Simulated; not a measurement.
A generated cell, not matched to a known phase here, of Y4TeO3F4: I-42m (No. 121), tI24; a = 5.875 Å, b = 5.875 Å, c = 11.475 Å, α = 90.00°, β = 90.00°, γ = 90.00°; Y 8i (0.212, 0.212, 0.112); Te 2b (0.000, 0.000, 0.500); O 2a (0.000, 0.000, 0.000); O 4c (0.000, 0.500, 0.000); F 4d (0.000, 0.500, 0.250); F 4e (0.000, 0.000, 0.233). All values below come from PBEsol (plane waves to 420 eV, PAW, scalar-relativistic). Element references, the lowest calculated here: Y (R-3m, not the ambient form), Te (P3₁21), O (C2/m, ferromagnetic, forced by one molecule a cell; α-O2 is antiferromagnetic), F (R-3m, a generated molecular cell); gases are represented by their molecular solids.

### Question
Give the formation energy of this I-42m form of Y4TeO3F4 from the elements at the level PBEsol.

### Answer
-3.12 eV/atom.

A lower structure of this composition may exist.

Static energies, no anion corrections, no zero-point energy. Values are rounded to 0.01 eV/atom. Not shown to be the ambient phase of their composition (a lower form may be missing, and a cell relaxed within its start's symmetry can be a saddle point): Y4TeO3F4 (I-42m). Spin-orbit coupling is missing from these energies, which matters for elements this heavy. The compounds carry no spin polarisation.
